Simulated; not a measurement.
**A decomposition energy, worked out: K2F**

Theory: DFT PBE, scalar-relativistic, plane waves, PAW. All cells share a 420 eV cutoff and Γ-centred k meshes spaced at most about 0.3 Å⁻¹ (about 0.25 or finer for metals, 2π included). No spin polarisation.

Formation energies are uncorrected and refer to the elements' standard structures at the same level (F₂ as a molecule).

All energies are static (0 K, no zero-point motion). In K2F Fm-3m an odd number of electrons in the primitive cell allows no gap without spin; a larger cell or a magnetic state could open one. A magnetic state wasn't ruled out in cells without spin, among them K2F Fm-3m.

A trial structure of K2F (reached from: random cell; relaxed: space group Fm-3m (No. 225), a = 7.217 Å) has a formation energy of -1.424 eV/atom. At its composition the lowest mixture among the elements and 3 reference phases computed alike (known compounds that weren't computed, and may change it: KF5) consists of these:

| phase | source | ΔE_f (eV/atom) |
| --- | --- | --- |
| K (solid) | element | -0.001 |
| KF (Fm-3m) | COD | -2.713 |

The lowest database cell of K (-0.001) lies slightly below the reference, hence the non-zero entry.

**Question.** Write the balanced decomposition and find its energy per atom, per formula unit and per mole of formula units.

**Answer.** Balancing K and F gives K2F → K + KF. The left side holds 3 atoms, and the products take 1/3 (K) and 2/3 (KF) of them. The mixture therefore lies at 1/3 × (-0.001) + 2/3 × (-2.713) = -1.809 eV/atom. The reaction energy is -1.809 − (-1.424) = -0.385 eV/atom. Times 3 atoms that is -1.155 eV per K2F, and times 96.485 it is -111 kJ per mole of K2F. Decomposition is downhill, so the trial structure is unstable against this mixture.
